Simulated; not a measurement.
This input for PaAs3 in the AuCu3-type structure was spoiled on purpose:

```yaml
crystal:
  lattice:
    - [4.3903360487, 0.0, 0.0]
    - [0.0, 4.3903360487, 0.0]
    - [0.0, 0.0, 4.3903360487]
  atoms:
    - { symbol: Pa, position: [0.0, 0.0, 0.0], spin: 2.0 }
    - { symbol: As, position: [0.0, 0.5, 0.5] }
    - { symbol: As, position: [0.5, 0.5, 0.0] }
    - { symbol: As, position: [0.5, 0.0, 0.5] }
basis:
  ecutwfc: 420
  ecutrho_ratio: 1
kpoints:
  mp_grid: { grid: [6, 6, 6] }
hamiltonian:
  xc: pbe
  hubbard: { sites: [{ species: Pa, l: f, u_eff: 3.0 }] }
scf:
  occupations: { method: gaussian, width: 0.05 }
  max_iter: 50
output:
  forces: true
  stress: true
magnetization:
  spin_polarized: true
```

Launched as:
```sh
dft run input.yaml --threads 2 --pin off --max-ram 3072MiB --backend cpu --events-out ev --progress --plain --runs-dir out
```

**Question.** What is wrong with it?

**Answer.** A density cutoff of only 1 times the waves' cutoff, where the density, a product of two waves, needs 4 times. Against the sound input: basis.ecutrho_ratio: 4 → 1 (the cap on iterations is only a precaution).

What the program printed:

```
Warning: basis.ecutrho_ratio = 1 (ecutrho = 420 eV) is below the records' recommended 1680 eV
```

```
SCF iter   1: F=—  HF=-28216.765518 eV  |F-HF|=—  |Δ(HF+E_count)|=         —  Δρ=2.45e-2 (↑2.34e-2 ↓2.45e-2)  dr2=2.99e0  dr2_m=1.64e-1  M=1.149 μB ∫|m|=1.407 μB
SCF iter   2: F=—  HF=-28216.581734 eV  |F-HF|=—  |Δ(HF+E_count)|=   1.84e-1  Δρ=1.77e-2 (↑1.63e-2 ↓1.77e-2)  dr2=7.52e-1  dr2_m=9.80e-2  M=0.847 μB ∫|m|=1.044 μB
SCF iter   3: F=—  HF=-28216.529166 eV  |F-HF|=—  |Δ(HF+E_count)|=   5.26e-2  Δρ=1.27e-2 (↑1.27e-2 ↓1.24e-2)  dr2=3.51e-1  dr2_m=6.10e-2  M=0.810 μB ∫|m|=0.936 μB
SCF iter   4: F=—  HF=-28216.451176 eV  |F-HF|=—  |Δ(HF+E_count)|=   7.80e-2  Δρ=7.18e-3 (↑6.78e-3 ↓7.18e-3)  dr2=2.27e-2  dr2_m=3.35e-2  M=0.743 μB ∫|m|=0.896 μB
SCF iter   5: F=—  HF=-28216.492286 eV  |F-HF|=—  |Δ(HF+E_count)|=   4.11e-2  Δρ=6.00e-3 (↑6.00e-3 ↓5.85e-3)  dr2=6.61e-3  dr2_m=2.55e-2  M=0.662 μB ∫|m|=0.819 μB
SCF iter   6: F=—  HF=-28216.521098 eV  |F-HF|=—  |Δ(HF+E_count)|=   2.88e-2  Δρ=4.57e-3 (↑4.23e-3 ↓4.57e-3)  dr2=5.82e-4  dr2_m=1.49e-2  M=0.652 μB ∫|m|=0.780 μB
SCF iter   7: F=—  HF=-28216.538004 eV  |F-HF|=—  |Δ(HF+E_count)|=   1.69e-2  Δρ=3.66e-3 (↑3.66e-3 ↓3.48e-3)  dr2=2.56e-4  dr2_m=9.83e-3  M=0.643 μB ∫|m|=0.741 μB
SCF iter   8: F=—  HF=-28216.548717 eV  |F-HF|=—  |Δ(HF+E_count)|=   1.07e-2  Δρ=3.28e-3 (↑3.28e-3 ↓2.75e-3)  dr2=7.12e-4  dr2_m=7.00e-3  M=0.630 μB ∫|m|=0.706 μB
...
SCF iter  45: F=—  HF=-28216.561886 eV  |F-HF|=—  |Δ(HF+E_count)|=   1.70e-4  Δρ=2.87e-4 (↑2.87e-4 ↓1.10e-4)  dr2=8.94e-5  dr2_m=2.69e-5  M=0.576 μB ∫|m|=0.589 μB
SCF iter  46: F=—  HF=-28216.561842 eV  |F-HF|=—  |Δ(HF+E_count)|=   4.46e-5  Δρ=7.98e-5 (↑7.98e-5 ↓2.50e-5)  dr2=1.06e-5  dr2_m=1.47e-6  M=0.619 μB ∫|m|=0.631 μB
SCF iter  47: F=—  HF=-28216.561834 eV  |F-HF|=—  |Δ(HF+E_count)|=   8.01e-6  Δρ=5.48e-5 (↑5.48e-5 ↓2.95e-5)  dr2=1.87e-6  dr2_m=1.30e-6  M=0.630 μB ∫|m|=0.643 μB
SCF iter  48: F=—  HF=-28216.561823 eV  |F-HF|=—  |Δ(HF+E_count)|=   1.07e-5  Δρ=5.96e-5 (↑5.96e-5 ↓5.32e-5)  dr2=1.04e-7  dr2_m=2.46e-6  M=0.635 μB ∫|m|=0.649 μB
```

```
Error: did not converge after 48 iterations: onsite_residual = 3.14e-6 (threshold 1.00e-7), under the density mixer `msr1`, which `scf.mixing.algorithm: auto` chose by the deck's other keys (type `scf.mixing.algorithm: msr1` to keep it); raise `scf.max_iter`, which need not help a stalled SCF, or adjust the mixing (`scf.mixing`) or, under a smearing, its width (`scf.occupations.width`, in either direction: another width is another result); of the 50 iterations of `scf.max_iter` 2 are kept for the SCF behind this one; this SCF holds its density and magnetisation to the symmetry operations that it keeps, and cannot end on a state that breaks one of them: if the state sought breaks one, re-run with `crystal.symmetry.detect: false`, without `crystal.symmetry.time_reversal: true`, on a non-collinear deck whose state breaks time reversal, with `crystal.symmetry.time_reversal: false` beside it (there …
```

The run ended without convergence. Cost: 26 s on 2 threads of Arm Neoverse V1, on a shared host, peak memory 0.42 GiB. The run before the change (PBE+U (U_eff = 3 eV on Pa 5f), 420 eV, 6×6×6 mesh) gave:

| run | P (GPa) | gap on the mesh (eV) | cell moment (μB) | largest force component (eV/Å) |
| --- | --- | --- | --- | --- |
| sound | -0.1 | metal | 0.84 | 0.000 |

The two runs also differ in their start: the sound one had the moments 0.97, 0.00, 0.00, 0.00 μB typed, and went on from the state of an earlier run.

The cell came from substitution into a structure type; whether the compound takes it is for experiment to say.

Of that run: Open d and f shells can converge to several self-consistent states; this is the one that the run reached. Outside insulating oxides and halides a U of this size tends to overlocalise the f electrons and swell the cell by several per cent or more; the magnetism that it makes in a metal isn't a prediction either.
